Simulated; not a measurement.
Relaxed candidate structures of TePb:

A. P3m1 (No. 156), hP8; a = b = 7.128 Å, c = 9.786 Å, α = β = 90.00°, γ = 120.00°; Pb 1a (0.000, 0.000, 0.989); Pb 3d (0.010, 0.505, 0.838); Te 3d (0.157, 0.314, 0.621); Te 1a (0.000, 0.000, 0.260)

B. F-43m (No. 216), cF8, zinc blende type; a = b = c = 7.2866 Å, α = β = γ = 90.00°; Te 4c (0.250, 0.250, 0.250); Pb 4a (0.000, 0.000, 0.000)

C. P4/mmm (No. 123), tP6; a = b = 3.7343 Å, c = 15.5142 Å, α = β = γ = 90.00°; Pb 2h (0.500, 0.500, 0.208); Pb 1c (0.500, 0.500, 0.000); Te 2g (0.000, 0.000, 0.309); Te 1d (0.500, 0.500, 0.500)

D. P4/mmm (No. 123), tP2; a = 3.1994 Å, b = 3.1994 Å, c = 6.5206 Å, α = 90.00°, β = 90.00°, γ = 90.00°; Pb 1b (0.000, 0.000, 0.500); Te 1a (0.000, 0.000, 0.000)

E. Fm-3m (No. 225), cF8, rock salt type; a = 6.5365 Å, b = 6.5365 Å, c = 6.5365 Å, α = 90.00°, β = 90.00°, γ = 90.00°; Pb 4a (0.000, 0.000, 0.000); Te 4b (0.500, 0.500, 0.500)

F. P-6m2 (No. 187), hP2, AFLOW prototype AB_hP2_187_d_a (B_h, as in WC); a = 4.423 Å, b = 4.423 Å, c = 4.182 Å, α = 90.00°, β = 90.00°, γ = 120.00°; Pb 1a (0.000, 0.000, 0.000); Te 1f (0.667, 0.333, 0.500)

Put the candidates in order of energy per atom, lowest first, for r2SCAN (plane waves to 500 eV, PAW, scalar-relativistic).

E (reference, the lowest of the structures calculated here), F (+0.14 eV/atom), B (+0.247 eV/atom), D (+0.47 eV/atom), A (+0.66 eV/atom), C (+0.70 eV/atom)

Give each candidate's band gap.

No gap: A, C, D, F. B: 0.76 eV (no spin-orbit coupling); E: 1.10 eV (no spin-orbit coupling).

Probably no minimum, since a slightly shaken restart fell lower: P-6m2, hP2, AFLOW prototype AB_hP2_187_d_a (B_h, as in WC) (by 0.04 eV/atom, to P3m1). Each run could gain symmetry but not lose that of its start, so entries can be saddle points. From databases, or of a type measured for this composition: Fm-3m, cF8, rock salt type; the others are generated cells (placed on structure types, drawn at random, substituted or restacked) that were not matched to a known phase here. Static energies at zero pressure. No spin polarisation in the result. Without spin-orbit coupling the bands of the heavy element are not split, so the gap can be far off. The 9 × 9 × 9 Γ-centred mesh used for E also leaves out the L point, where rock-salt PbTe has its band edges, so a gap read on that mesh is too wide.
